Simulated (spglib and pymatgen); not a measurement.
Space group Fddd, origin choice 1 (No. 70); a = 5.0245 Å, b = 8.6180 Å, c = 8.7592 Å, α = 90.00°, β = 90.00°, γ = 90.00°

| atom | site | symmetry | x | y | z |
|---|---|---|---|---|---|
| Ti | 8b | 222 | 0.5000 | 0.5000 | 0.5000 |
| Ge | 16f | .2. | 0.0000 | 0.1674 | 0.0000 |

Task: List all atoms of the conventional cell.

Result: 24 atoms, in fractional coordinates:

```json
[
 {"atom": "Ti", "x": "0.0000", "y": "0.0000", "z": "0.5000"},
 {"atom": "Ti", "x": "0.0000", "y": "0.5000", "z": "0.0000"},
 {"atom": "Ti", "x": "0.2500", "y": "0.2500", "z": "0.7500"},
 {"atom": "Ti", "x": "0.2500", "y": "0.7500", "z": "0.2500"},
 {"atom": "Ti", "x": "0.5000", "y": "0.0000", "z": "0.0000"},
 {"atom": "Ti", "x": "0.5000", "y": "0.5000", "z": "0.5000"},
 {"atom": "Ti", "x": "0.7500", "y": "0.2500", "z": "0.2500"},
 {"atom": "Ti", "x": "0.7500", "y": "0.7500", "z": "0.7500"},
 {"atom": "Ge", "x": "0.0000", "y": "0.1674", "z": "0.0000"},
 {"atom": "Ge", "x": "0.0000", "y": "0.3326", "z": "0.5000"},
 {"atom": "Ge", "x": "0.0000", "y": "0.6674", "z": "0.5000"},
 {"atom": "Ge", "x": "0.0000", "y": "0.8326", "z": "0.0000"},
 {"atom": "Ge", "x": "0.2500", "y": "0.0826", "z": "0.2500"},
 {"atom": "Ge", "x": "0.2500", "y": "0.4174", "z": "0.2500"},
 {"atom": "Ge", "x": "0.2500", "y": "0.5826", "z": "0.7500"},
 {"atom": "Ge", "x": "0.2500", "y": "0.9174", "z": "0.7500"},
 {"atom": "Ge", "x": "0.5000", "y": "0.1674", "z": "0.5000"},
 {"atom": "Ge", "x": "0.5000", "y": "0.3326", "z": "0.0000"},
 {"atom": "Ge", "x": "0.5000", "y": "0.6674", "z": "0.0000"},
 {"atom": "Ge", "x": "0.5000", "y": "0.8326", "z": "0.5000"},
 {"atom": "Ge", "x": "0.7500", "y": "0.0826", "z": "0.7500"},
 {"atom": "Ge", "x": "0.7500", "y": "0.4174", "z": "0.7500"},
 {"atom": "Ge", "x": "0.7500", "y": "0.5826", "z": "0.2500"},
 {"atom": "Ge", "x": "0.7500", "y": "0.9174", "z": "0.2500"}
]
```

Structure: Materials Project mp-567889, relaxed with DFT. Analysis: spglib and pymatgen, 0.01 Å.
